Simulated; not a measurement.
# Notes on PIr$_{2}$

```xyz
3
Lattice="0.0000 2.8365 2.8365 2.8365 0.0000 2.8365 2.8365 2.8365 0.0000" Properties=species:S:1:pos:R:3 pbc="T T T"
Ir    1.4183    1.4183    1.4183
Ir    4.2548    4.2548    4.2548
P     0.0000    0.0000    0.0000
```

Method: r2SCAN, no spin polarisation; PAW, plane waves to 500 eV, 10×10×10 Γ-centred mesh, fermi-dirac occupations (width 0.0538 eV), atoms fixed.

Task: Is it stable against the elements?

Result: -0.41 eV an atom against the elements' usual phases (free molecules for gases, crystals otherwise, with no correction for O₂ or N₂), so it is bound against them; other compounds may still compete. Relaxing would lower it.

Task: Give the Bader charges.

Result: Bader charges in e: P +0.26, Ir -0.13. In the mean P gives up most and Ir takes most.

Task: Is the cell too large or too small?

Result: The pressure is -17.0 GPa (compression positive), so with the atoms held at these fractions the cell would first shrink.

Task: Metal or insulator?

Result: It is a metal, with about 0.97 states/eV a cell as the mean within 0.25 eV of the Fermi level, mostly Ir d (72 %).

Origin: a known structure type with other elements, at an estimated volume, so it need not be a known compound. Caveats: atoms or cell far from equilibrium.

Cost: the run behind this (3 atoms in its input) took 32 s of wall time on one thread (processor not recorded). The program was a development build.
